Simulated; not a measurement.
RbCl (rock salt): values from a third-order Birch-Murnaghan fit to a volume scan beside measured ones. Computed values: r2SCAN (plane waves to 500 eV, PAW, scalar-relativistic). RbCl was relaxed with its symmetry unable to fall.

| quantity | reference | kind |
|---|---|---|
| Lattice constant a (Å) | 6.532 | measured at or taken to low temperature |
| Bulk modulus B₀ (GPa) | 18.7 | measured at or taken to low temperature |

References as given in: Klaus Doll, Hermann Stoll, Physical review. B, Condensed matter (1998), arXiv:cond-mat/9801031.

Q: What does r2SCAN give, and how far is that from the reference?

A: 
```tsv
quantity	r2SCAN	difference
Lattice constant a (Å)	6.615	+1.3 %
Bulk modulus B₀ (GPa)	16.7	-10.7 %
```

r2SCAN overestimates the lattice constant a by 1.3 %. r2SCAN underestimates the bulk modulus B₀ by 10.7 %.

(A scan under strain: stresses follow from slopes of the energy per volume, elastic moduli from its curvatures.)
